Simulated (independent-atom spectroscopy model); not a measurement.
Calculated: specular X-ray reflectivity by Parratt recursion with Névot-Croce roughness and Henke factors; no beam divergence or background; θ is the grazing angle of incidence, not 2θ. Photon energy 8047.8 eV (λ = 1.5406 Å).

Task: A film of MoS₂ lies on MgO (density 3.58 g/cm³, roughness 0.52 nm). What thickness, density and surface roughness give this curve?

```
θ (°)  log₁₀ R
 0.07    -0.01
 0.09    -0.01
 0.11    -0.02
 0.13    -0.02
 0.15    -0.03
 0.17    -0.03
 0.19    -0.04
 0.21    -0.05
 0.23    -0.06
 0.25    -0.07
 0.27    -0.10
 0.29    -0.18
 0.31    -0.57
 0.33    -0.77
 0.35    -1.07
 0.37    -1.32
 0.39    -1.30
 0.41    -1.52
 0.43    -1.80
 0.45    -1.77
 0.47    -1.79
 0.49    -2.03
 0.51    -2.25
 0.53    -2.19
 0.55    -2.18
 0.57    -2.37
 0.59    -2.62
 0.61    -2.61
 0.63    -2.53
 0.65    -2.63
 0.67    -2.88
 0.69    -3.02
 0.71    -2.90
 0.73    -2.88
 0.75    -3.05
 0.77    -3.32
 0.79    -3.33
 0.81    -3.20
 0.83    -3.23
 0.85    -3.45
 0.87    -3.70
 0.89    -3.62
 0.91    -3.50
 0.93    -3.57
 0.95    -3.83
 0.97    -4.05
 0.99    -3.91
 1.01    -3.80
 1.03    -3.89
 1.05    -4.19
 1.07    -4.39
 1.09    -4.19
 1.11    -4.09
 1.13    -4.21
 1.15    -4.55
 1.17    -4.73
 1.19    -4.48
 1.21    -4.38
 1.23    -4.52
 1.25    -4.91
```

Result: The curve was made with thickness 43.3 nm, density 4.52 g/cm³ and roughness 0.89 nm. In a fit the fringe spacing fixes the thickness, the fringe contrast, and the critical angle where the film's is the higher one, the density, and the decay at high angle the roughness. Three successive clear minima on this grid, from 0.97° to 1.17°, give λ/(2Δsin θ) ≈ 44 nm without a refraction correction.
